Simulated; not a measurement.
Input, command and steps of a relaxation.

```yaml
crystal:
  lattice:
    - [4.1466136495, 0.0, 0.0]
    - [-2.0733068247, 3.5910727601, 0.0]
    - [0.0, 0.0, 6.6406587626]
  atoms:
    - { symbol: Nb, position: [0.3333333333, 0.6666666667, 0.0] }
    - { symbol: Nb, position: [0.6666666667, 0.3333333333, 0.5] }
    - { symbol: Tl, position: [0.3333333333, 0.6666666667, 0.3821] }
    - { symbol: Tl, position: [0.6666666667, 0.3333333333, 0.8821] }
basis:
  ecutwfc: 420
kpoints:
  mp_grid: { grid: [6, 6, 4] }
hamiltonian:
  xc: pbe
scf:
  occupations: { method: gaussian, width: 0.1 }
  lower_state_search: "off"
output:
  forces: true
  stress: true
  eigenvalues: true
relax:
  adjacent_minimum: "off"
  f_tol: 0.04
  max_steps: 70
  cell: { stress_tol: 0.4 }
```

```bash
dft run input.yaml --threads 1 --pin off --max-ram 2560MiB --backend cpu --events-out ev --progress --plain --runs-dir out
```

Method: DFT PBE, scalar-relativistic, plane waves, PAW.

Of 11 frames 9 are shown, positions in Å and forces in eV/Å; the SCF threshold varies from step to step. Steps run on the plane waves of an earlier cell, with a Pulay correction in the pressure. The basis is chosen afresh for the last frame, the zero of the energies, and at times for earlier ones too; energy and pressure step there, also at an unchanged geometry. Here that happened at step 9 (-6 meV/atom, 0.4 GPa); the frames before carry an error of that size.

```xyz
4
Lattice="4.1466 0.0000 0.0000 -2.0733 3.5911 0.0000 0.0000 0.0000 6.6407" Properties=species:S:1:pos:R:3:forces:R:3 pbc="T T T" step=1 free_energy_over_end_meV_per_atom=931.37 pressure_GPa=24.76
Nb    0.0000    2.3940    0.0000    0.0000    0.0000    0.0244
Nb    2.0733    1.1970    3.3203    0.0000    0.0000    0.0244
Tl    0.0000    2.3940    2.5374    0.0000    0.0000   -0.0244
Tl    2.0733    1.1970    5.8577    0.0000    0.0000   -0.0244
4
Lattice="4.3507 0.0000 0.0000 -2.1753 3.7678 0.0000 0.0000 0.0000 6.8866" Properties=species:S:1:pos:R:3:forces:R:3 pbc="T T T" step=2 free_energy_over_end_meV_per_atom=585.43 pressure_GPa=8.22
Nb    0.0000    2.5119   -0.0042    0.0000    0.0000   -0.1850
Nb    2.1753    1.2559    3.4391    0.0000    0.0000   -0.1850
Tl    0.0000    2.5119    2.6355    0.0000    0.0000    0.1849
Tl    2.1753    1.2559    6.0788    0.0000    0.0000    0.1849
4
Lattice="4.5521 0.0000 0.0000 -2.2761 3.9423 0.0000 0.0000 0.0000 6.7353" Properties=species:S:1:pos:R:3:forces:R:3 pbc="T T T" step=3 free_energy_over_end_meV_per_atom=463.56 pressure_GPa=1.74
Nb    0.0000    2.6282   -0.0667    0.0000    0.0000   -0.5398
Nb    2.2761    1.3141    3.3010    0.0000    0.0000   -0.5398
Tl    0.0000    2.6282    2.6402    0.0000    0.0000    0.5398
Tl    2.2761    1.3141    6.0079    0.0000    0.0000    0.5398
4
Lattice="4.7272 0.0000 0.0000 -2.3636 4.0938 0.0000 0.0000 0.0000 6.4080" Properties=species:S:1:pos:R:3:forces:R:3 pbc="T T T" step=4 free_energy_over_end_meV_per_atom=320.08 pressure_GPa=-2.24
Nb    0.0000    2.7292   -0.1501    0.0000    0.0000   -0.9043
Nb    2.3636    1.3646    3.0539    0.0000    0.0000   -0.9043
Tl    0.0000    2.7292    2.5986    0.0000    0.0000    0.9043
Tl    2.3636    1.3646    5.8026    0.0000    0.0000    0.9043
4
Lattice="4.8357 0.0000 0.0000 -2.4178 4.1878 0.0000 0.0000 0.0000 6.0844" Properties=species:S:1:pos:R:3:forces:R:3 pbc="T T T" step=5 free_energy_over_end_meV_per_atom=173.33 pressure_GPa=-4.10
Nb    0.0000    2.7919   -0.2190    0.0000    0.0000   -0.9977
Nb    2.4178    1.3959    2.8233    0.0000    0.0000   -0.9977
Tl    0.0000    2.7919    2.5438    0.0000    0.0000    0.9976
Tl    2.4178    1.3959    5.5860    0.0000    0.0000    0.9976
4
Lattice="4.8061 0.0000 0.0000 -2.4031 4.1622 0.0000 0.0000 0.0000 5.6387" Properties=species:S:1:pos:R:3:forces:R:3 pbc="T T T" step=7 free_energy_over_end_meV_per_atom=6.15 pressure_GPa=0.19
Nb    0.0000    2.7748   -0.3319    0.0000    0.0000   -0.0084
Nb    2.4031    1.3874    2.4875    0.0000    0.0000   -0.0084
Tl    0.0000    2.7748    2.4864    0.0000    0.0000    0.0084
Tl    2.4031    1.3874    5.3058    0.0000    0.0000    0.0084
4
Lattice="4.8151 0.0000 0.0000 -2.4076 4.1700 0.0000 0.0000 0.0000 5.6317" Properties=species:S:1:pos:R:3:forces:R:3 pbc="T T T" step=8 free_energy_over_end_meV_per_atom=6.01 pressure_GPa=0.02
Nb    0.0000    2.7800   -0.3320    0.0000    0.0000   -0.0001
Nb    2.4076    1.3900    2.4839    0.0000    0.0000   -0.0001
Tl    0.0000    2.7800    2.4839    0.0000    0.0000    0.0001
Tl    2.4076    1.3900    5.2997    0.0000    0.0000    0.0001
4
Lattice="4.8151 0.0000 0.0000 -2.4076 4.1700 0.0000 0.0000 0.0000 5.6317" Properties=species:S:1:pos:R:3:forces:R:3 pbc="T T T" step=9 free_energy_over_end_meV_per_atom=0.32 pressure_GPa=0.41
Nb    0.0000    2.7800   -0.3320    0.0000    0.0000   -0.0001
Nb    2.4076    1.3900    2.4839    0.0000    0.0000   -0.0001
Tl    0.0000    2.7800    2.4839    0.0000    0.0000    0.0001
Tl    2.4076    1.3900    5.2997    0.0000    0.0000    0.0001
4
Lattice="4.8282 0.0000 0.0000 -2.4141 4.1813 0.0000 0.0000 0.0000 5.6314" Properties=species:S:1:pos:R:3:forces:R:3 pbc="T T T" step=11 free_energy_over_end_meV_per_atom=0.00 pressure_GPa=0.05
Nb    0.0000    2.7876   -0.3320    0.0000    0.0000   -0.0001
Nb    2.4141    1.3938    2.4837    0.0000    0.0000   -0.0001
Tl    0.0000    2.7876    2.4837    0.0000    0.0000    0.0001
Tl    2.4141    1.3938    5.2994    0.0000    0.0000    0.0001
```

The start puts this composition into another compound's structure type, which needn't suit it. At the end the space group is P6_3/mmc (tolerance 0.05 Å).

It took 63 s on 1 thread of Arm Neoverse V2 (shared host), peak memory 0.37 GiB.

The k mesh is coarse. Spin–orbit coupling is left out, which can shift energies with elements as heavy as these.